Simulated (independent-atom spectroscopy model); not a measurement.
Simulated ion backscattering from a thin film (Rutherford cross sections with L'Ecuyer screening, mean atomic weights, no energy loss or resonances); ideal resolution, and atoms about as light as the ion give no peak. Conditions: 1 MeV ⁴He ions, scattering angle 170°.

Q: Which composition gives this spectrum?

```
energy (keV)  relative intensity
         362                 5.9
         672                13.6
         834                49.5
         921               100.0
```

In this model the signal per atom, relative to the largest, is 0.00981 for the peak at 362, 0.0680 for the peak at 672, 0.248 for the peak at 834, 1.00 for the peak at 921.

A. Sr₂Ca₂IrO₆
B. Sr₇CaIr₂O₁₂
C. SrCa₃IrO₆
D. Sr₃CaIrO₆

A: A. Assignments: 362 O, 672 Ca, 834 Sr, 921 Ir. Intensity over signal per atom gives O 5.9/0.00981 ≈ 600, Ca 13.6/0.0680 ≈ 200, Sr 49.5/0.248 ≈ 200, Ir 100.0/1.00 ≈ 100, in the ratio 6 : 2 : 2 : 1.
